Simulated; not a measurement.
Unnamed-code input:

Unnamed-code input:
```yaml
crystal:
  lattice:
    - [3.6044020082, 0.0, 0.0]
    - [0.0, 3.6044020082, 0.0]
    - [0.0, 0.0, 5.2636349857]
  atoms:
    - { symbol: Hf, position: [0.0, 0.0, 0.0] }
    - { symbol: Hf, position: [0.5, 0.5, 0.5] }
    - { symbol: O, position: [0.0, 0.5, 0.1932726643] }
    - { symbol: O, position: [0.0, 0.5, 0.6932726643] }
    - { symbol: O, position: [0.5, 0.0, 0.3067273357] }
    - { symbol: O, position: [0.5, 0.0, 0.8067273357] }
kpoints:
  mp_grid: { grid: [8, 8, 5] }
basis: { xc_grid: 2 }
hamiltonian:
  xc: pbe
  pseudopotentials: { kind: paw }
scf:
  occupations: { method: gaussian, width: 0.01 }
relax:
  f_tol: 0.01
  max_steps: 60
  cell: { stress_tol: 0.03 }
output: { eigenvalues: true }
```

Output (shortened):

```
Relaxation: its limit of steps is 60 (relax.max_steps)
Pseudopotentials: kind: paw
Pseudopotential: Hf, paw, valence charge 26
Pseudopotential: O, paw, valence charge 6
Functional definition: PBE
Crystal: 6 atoms, lattice volume = 68.384 Å³
Basis set: ecut = 420 eV, 1321 PW (Γ), exchange–correlation on 50×50×72 points (8 copies of the dense FFT grid, shifted against one another)
Bands: 46, of which v1, the nominal top of the filled ones, is band 38 counted from 1 (37 counted from 0)
Symmetry: 16 space group operations
Space group: P42/nmc (ITA 137), of the structure as read, at distance tolerance 4.1e-5 Å
k-points: 45 of 320
Initial wavefunctions: pseudopotential atomic-orbital guess
Eigensolver: davidson
Functional: x = pbe(κ = 0.804, μ = 0.2195149727645171), c = pbe(β = 0.06672455060314922)
SCF iter   1: F=—  HF=-33723.038618 eV  |F-HF|=—  |Δ(HF+E_count)|=         —  Δρ=3.04e-3  dr2=1.62e-3  ethr=1.77e-3  ⟨swp⟩=6.1  Hψ=6553  notcnv=0
all-band conjugate gradients solve this SCF's bands
preconditioner: auto → Resta (q_TF=auto, 2.777 Å⁻¹)
SCF iter   2: F=—  HF=-33723.039711 eV  |F-HF|=—  |Δ(HF+E_count)|=   1.09e-3  Δρ=1.62e-3  dr2=5.60e-4  ethr=2.13e-6  ⟨swp⟩=2.5  Hψ=4292  notcnv=0  defer=161
SCF iter   3: F=—  HF=-33723.040157 eV  |F-HF|=—  |Δ(HF+E_count)|=   4.46e-4  Δρ=4.37e-4  dr2=1.01e-4  ethr=7.37e-7  ⟨swp⟩=2.0  Hψ=3470  notcnv=0  defer=161
SCF iter   4: F=—  HF=-33723.040126 eV  |F-HF|=—  |Δ(HF+E_count)|=   3.11e-5  Δρ=1.43e-4  dr2=1.21e-5  ethr=1.33e-7  ⟨swp⟩=2.0  Hψ=3259  notcnv=0  defer=161
SCF iter   5: F=—  HF=-33723.040012 eV  |F-HF|=—  |Δ(HF+E_count)|=   1.14e-4  Δρ=6.33e-5  dr2=3.14e-6  ethr=1.59e-8  ⟨swp⟩=2.0  Hψ=3043  notcnv=0  defer=161
SCF iter   6: F=—  HF=-33723.040014 eV  |F-HF|=—  |Δ(HF+E_count)|=   2.41e-6  Δρ=2.58e-5  dr2=5.45e-7  ethr=4.13e-9  ⟨swp⟩=2.4  Hψ=3425  notcnv=0  defer=161
SCF iter   7: F=—  HF=-33723.040014 eV  |F-HF|=—  |Δ(HF+E_count)|=   3.40e-7  Δρ=1.46e-5  dr2=1.03e-7  ethr=7.17e-10  ⟨swp⟩=2.0  Hψ=3254  notcnv=0  defer=161
SCF iter   8: F=-33723.040015 eV  HF=-33723.040015 eV  |F-HF|=4.22e-10  |Δ(HF+E_count)|=   1.20e-7  Δρ=1.75e-6  dr2=1.47e-9  ethr=1.32e-10  ⟨swp⟩=7.7  Hψ=8550  notcnv=0
SCF 1 converged in 8 iterations: F = -33723.040015 eV  dr2 = 1.47e-9
relax step   1: F+E_penalty+E_count = -33723.04001455 eV  Δ(F+E_penalty+E_count) = +0.000e0 eV  max|allowed force component| = 3.811e-5 eV/Å  Δτ_max = 0.0000 Å  P = +0.019 GPa  Ω = 68.384 Å³  (8 SCF iters, dr2 threshold 1.00e-7 eV, accepted)
density extrapolation: transplant  |δρ|_rms = 6.459e-2 e/Å³  SAD shift = 4.238e-4 e/Å³
Crystal: 6 atoms, lattice volume = 68.392 Å³
Initial density: handed on by an earlier stage of this run
Initial wavefunctions: those handed on with the density
iter 1 solved again at ethr=3.04e-10 eV; its pass at ethr=3.10e-3 eV (dr2=2.31e-7 eV) is discarded
SCF iter   1: F=—  HF=-33723.040092 eV  |F-HF|=—  |Δ(HF+E_count)|=         —  Δρ=2.37e-5  dr2=2.03e-7  ethr=3.04e-10  ⟨swp⟩=3.1  Hψ=9488  notcnv=0
preconditioner: auto → Resta (q_TF=auto, 2.777 Å⁻¹)
SCF iter   2: F=—  HF=-33723.039974 eV  |F-HF|=—  |Δ(HF+E_count)|=   1.18e-4  Δρ=1.32e-5  dr2=7.26e-8  ethr=2.67e-10  ⟨swp⟩=2.0  Hψ=3621  notcnv=0
SCF iter   3: F=—  HF=-33723.039974 eV  |F-HF|=—  |Δ(HF+E_count)|=  7.49e-10  Δρ=3.98e-6  dr2=1.04e-8  ethr=9.55e-11  ⟨swp⟩=2.7  Hψ=3551  notcnv=0
SCF iter   4: F=-33723.039974 eV  HF=-33723.039974 eV  |F-HF|=3.27e-10  |Δ(HF+E_count)|=  4.37e-11  Δρ=1.70e-6  dr2=1.25e-9  ethr=3.89e-12  ⟨swp⟩=4.7  Hψ=7755  notcnv=0
SCF 2 converged in 4 iterations: F = -33723.039974 eV  dr2 = 1.25e-9
relax step   2: F+E_penalty+E_count = -33723.03997402 eV  Δ(F+E_penalty+E_count) = +4.053e-5 eV  max|allowed force component| = 1.238e-3 eV/Å  Δτ_max = 0.0000 Å  P = -0.006 GPa  Ω = 68.392 Å³  energy of the carried Pulay correction = -4.065e-5 eV  (4 SCF iters, dr2 threshold 2.95e-9 eV, accepted)
Crystal: 6 atoms, lattice volume = 68.392 Å³
Initial wavefunctions: pseudopotential atomic-orbital guess (no wavefunctions were taken with the density)
iter 1 solved again at ethr=8.07e-8 eV; its pass at ethr=3.10e-3 eV (dr2=6.13e-5 eV) is discarded
SCF iter   1: F=—  HF=-33723.040090 eV  |F-HF|=—  |Δ(HF+E_count)|=         —  Δρ=4.78e-6  dr2=6.41e-9  ethr=8.07e-8  ⟨swp⟩=3.3  Hψ=12468  notcnv=0
preconditioner: auto → Resta (q_TF=auto, 2.777 Å⁻¹)
SCF iter   2: F=—  HF=-33723.039974 eV  |F-HF|=—  |Δ(HF+E_count)|=   1.16e-4  Δρ=1.94e-6  dr2=2.39e-9  ethr=8.44e-12  ⟨swp⟩=3.2  Hψ=5433  notcnv=0
SCF iter   3: F=—  HF=-33723.039974 eV  |F-HF|=—  |Δ(HF+E_count)|=  1.38e-10  Δρ=9.02e-7  dr2=5.70e-10  ethr=3.14e-12  ⟨swp⟩=2.0  Hψ=2551  notcnv=0
SCF iter   4: F=—  HF=-33723.039974 eV  |F-HF|=—  |Δ(HF+E_count)|=  3.78e-10  Δρ=3.50e-7  dr2=9.67e-11  ethr=1.00e-12  ⟨swp⟩=2.9  Hψ=3833  notcnv=0
SCF iter   5: F=—  HF=-33723.039974 eV  |F-HF|=—  |Δ(HF+E_count)|=  8.00e-11  Δρ=1.94e-7  dr2=2.64e-11  ethr=1.00e-12  ⟨swp⟩=2.0  Hψ=2700  notcnv=0
SCF iter   6: F=-33723.039974 eV  HF=-33723.039974 eV  |F-HF|=7.28e-12  |Δ(HF+E_count)|=  7.28e-12  Δρ=2.11e-7  dr2=1.20e-11  ethr=1.00e-12  ⟨swp⟩=5.9  Hψ=9726  notcnv=0
SCF 3 converged in 6 iterations: F = -33723.039974 eV  dr2 = 1.20e-11
relax step   3: F+E_penalty+E_count = -33723.03997402 eV  Δ(F+E_penalty+E_count) = -6.039e-10 eV  max|allowed force component| = 1.243e-3 eV/Å  Δτ_max = 0.0000 Å  P = -0.005 GPa  Ω = 68.392 Å³  stress off target by 2.74e-2 GPa  SCF on the basis re-selected at this cell (its energy is not comparable with the rows above)  (6 SCF iters)
basis re-selected at this cell: Δ(F+E_penalty+E_count) = -6.039e-10 eV, ΔP = +0.001 GPa vs the last step
the relaxation is at rest under the 16 symmetry operations that the run kept from its start: a minimum is not shown …
SCF converged after 6 iterations
Free energy (F): -33723.039974 eV
Harris-Foulkes:  -33723.039974 eV  (|F-HF|=7.28e-12)
Internal energy: -33723.039974 eV  (E = F + TS)
E sigma→0 (E₀):  -33723.039974 eV
Fermi energy:    16.686929 eV
--- Per-component energies (eV) ---
  E_band       = 29.621244
  E_kinetic    = 1541.927315
  E_local      = -11845.662316  (includes V_loc(G=0)·N_el)
  E_nonlocal   = -2294.353380
  E_hartree    = 5413.811093
  E_xc         = -895.054004
  E_vxc        = -908.928488  (∫ρ·V_xc dr)
  E_paw        = -14485.877825  (= ΣΔE_a)
  E_vpaw       = 2709.005807  (= ΣTr[D̂ρ^β])
  E_aug_tail   = 0.010032  (compensation charges beyond the density's cutoff)
  E_ewald      = -11157.840889
  E_smearing   =  0.000000  (= −TS)
  E_closure    =  0.000000  (closes the sum)
  Σ components = -33723.039974   (vs F -33723.039974, Δ=0.00e0)
  [band-id]    e_kinetic+e_local+e_nonlocal+2·e_hartree+e_vxc+e_vpaw+e_augmentation_tail = 29.621158   (vs E_band 29.621244, Δ=-8.61e-5)
--- Forces (eV/Å), atoms counted from 1 ---
  atom   1  Hf     0.00000000     0.00000000     0.00000000
  atom   2  Hf     0.00000000     0.00000000     0.00000000
  atom   3  O      0.00000000     0.00000000    -0.00124336
  atom   4  O      0.00000000     0.00000000    -0.00124336
  atom   5  O      0.00000000     0.00000000     0.00124336
  atom   6  O      0.00000000     0.00000000     0.00124336
  max |Σ_I F_I| component: 0.00e0 eV/Å
--- Stress (GPa, compression-positive) ---
        0.005606       0.000000       0.000000
        0.000000       0.005606       0.000000
        0.000000       0.000000      -0.027434
  P = ⅓ Tr σ = -0.0054 GPa (-0.054 kbar)
  The stress holds the Pulay correction. Without it, at fixed plane waves, as pw.x and ABINIT print it: P = -0.7644 GPa
  The stress includes an estimate of the error left by incomplete SCF convergence (largest component  0.0000 GPa; it does not cover the PAW one-centre terms).
--- Band table (eV; the first three rows and the last of 45) ---
  k-point 0: bands = ["-45.9778", "-45.9647", "-14.9692", "-14.6392", "-14.6392", "-14.6096", "-14.5466", "-14.5466", "-3.5136", "-1.9997", "-1.7631", "-1.2824", "4.1364", "4.1364", "4.1404", "4.1458", "4.1458", "4.1652", "4.1722", "4.1767", "4.1767", "4.1869", "4.1906", "4.1906", "4.1933", "4.3409", "9.2996", "9.7960", "10.0116", "10.0116", "11.8248", "11.8248", "13.0192", "13.0192", "13.5754", "14.2023", "14.2916", "14.2916", "19.0248", "19.0450", "20.1939", "20.3678", "20.6962", "21.6830", "23.1417", "23.1417"]
  k-point 1: bands = ["-45.9766", "-45.9659", "-14.9372", "-14.6465", "-14.6304", "-14.6304", "-14.5555", "-14.5555", "-3.3675", "-1.9688", "-1.9320", "-1.3402", "4.1374", "4.1374", "4.1407", "4.1470", "4.1470", "4.1672", "4.1756", "4.1756", "4.1824", "4.1848", "4.1850", "4.1892", "4.1892", "4.3185", "9.6299", "10.1084", "10.1084", "10.1518", "11.4895", "11.4895", "13.0278", "13.2861", "13.2861", "13.6246", "14.3131", "14.3131", "19.1522", "19.2253", "20.2169", "20.2298", "21.1148", "22.2480", "23.2017", "23.2017"]
  k-point 2: bands = ["-45.9733", "-45.9692", "-14.8512", "-14.7403", "-14.6075", "-14.6075", "-14.5786", "-14.5786", "-2.9717", "-2.4454", "-1.7504", "-1.5199", "4.1393", "4.1393", "4.1465", "4.1488", "4.1488", "4.1616", "4.1726", "4.1742", "4.1742", "4.1793", "4.1865", "4.1865", "4.2191", "4.2685", "10.3718", "10.3718", "10.5398", "10.9649", "10.9649", "11.1028", "11.8031", "12.3854", "13.5947", "13.5947", "14.3490", "14.3490", "19.4485", "19.7096", "19.8519", "20.1332", "22.1002", "23.3927", "23.3969", "23.3969"]
  k-point 44: bands = ["-45.9621", "-45.9621", "-14.8846", "-14.8846", "-14.8072", "-14.8072", "-14.6947", "-14.6947", "-1.7278", "-1.7278", "-1.6413", "-1.6413", "4.1301", "4.1301", "4.1360", "4.1360", "4.1479", "4.1479", "4.1499", "4.1499", "4.1560", "4.1560", "4.1953", "4.1953", "4.2073", "4.2073", "9.6608", "9.6608", "10.4619", "10.4619", "12.2342", "12.2342", "12.8419", "12.8419", "12.9173", "12.9173", "14.2536", "14.2536", "20.1665", "20.1665", "20.5674", "20.5674", "21.3958", "21.3958", "21.4989", "21.4989"]
  band table: 46 of 46 bands, residual norms ≤ 1.0e-3 eV
--- Relaxed structure (2 steps of the walk, 2 accepted, 1 SCFs on fresh bases) ---
  F+E_penalty+E_count = -33723.03997402 eV   max|allowed force component| = 1.243e-3 eV/Å   (the final SCF, on the basis selected at the relaxed cell)
to start a new deck from the relaxed geometry:
  cell:  # Å, volume = 68.3925 Å³
    - [3.6043202147152975, 0.0, 0.0]
    - [0.0, 3.6043202147152975, 0.0]
    - [0.0, 0.0, 5.264552473047375]
  atoms:
    - { symbol: Hf, position: [0.0, 0.0, 0.0] }
    - { symbol: Hf, position: [0.49999999999999994, 0.49999999999999994, 0.49999999999999994] }
    - { symbol: O, position: [0.0, 0.49999999999999994, 0.19326551371584122] }
    - { symbol: O, position: [0.0, 0.49999999999999994, 0.6932655137158411] }
    - { symbol: O, position: [0.49999999999999994, 0.0, 0.3067344862841588] }
    - { symbol: O, position: [0.49999999999999994, 0.0, 0.8067344862841588] }
```

Cost: roughly 30 core-seconds on shared cores.

Space group P4_2/nmc. This is a known high-temperature phase of the composition, computed here at zero pressure and temperature. The PBE relaxation kept the symmetry of its start; whether a distortion lowers the energy is not shown. No spin polarisation was allowed. Scalar-relativistic: spin–orbit coupling is off unless named, which matters more the heavier the elements.

Potentials: the later of the program's two PAW sets.

The unnamed code is a plane-wave DFT program.
